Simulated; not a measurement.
An input:

Input:
```yaml
crystal:
  lattice:
    - [3.4373670815, 0.0, 0.0]
    - [0.0, 3.4373670815, 0.0]
    - [0.0, 0.0, 5.1883328996]
  atoms:
    - { symbol: Be, position: [0.5, 0.5, 0.5] }
    - { symbol: Be, position: [0.0, 0.0, 0.5] }
    - { symbol: S, position: [0.5, 0.0, 0.7352941151] }
    - { symbol: S, position: [0.0, 0.5, 0.2647058849] }
kpoints:
  mp_grid: { grid: [8, 8, 6] }
basis: { xc_grid: 2 }
hamiltonian:
  xc: pbe
  dispersion: d3bj
  pseudopotentials: { paw: { folder: ./paw }, kind: paw }
scf:
  occupations: { method: gaussian, width: 0.01 }
relax:
  f_tol: 0.01
  max_steps: 60
  cell: { stress_tol: 0.015 }
output: { eigenvalues: true }
```

Question: How many symmetry operations and irreducible k-points will the run report?

Answer: 16 operations, 60 of 384 k-points.

Question: With a cutoff of 420 eV, how many plane waves at Γ?

Answer: 1205.

It took roughly 6 core-seconds on shared server cores.

Space group P4/nmm. The start of the workflow was typed in or built on a structure type; neither database checked (COD, Materials Project) lists it. COD files the formula under space group No. 216, so this cell is another polymorph or a model. Its standing as an ambient phase is unchecked. Symmetry was held in the PBE+D3(BJ) relaxation; whether a distortion lowers the energy is not shown.

Potentials: the earlier of the program's two PAW sets.

The program is a plane-wave DFT code.
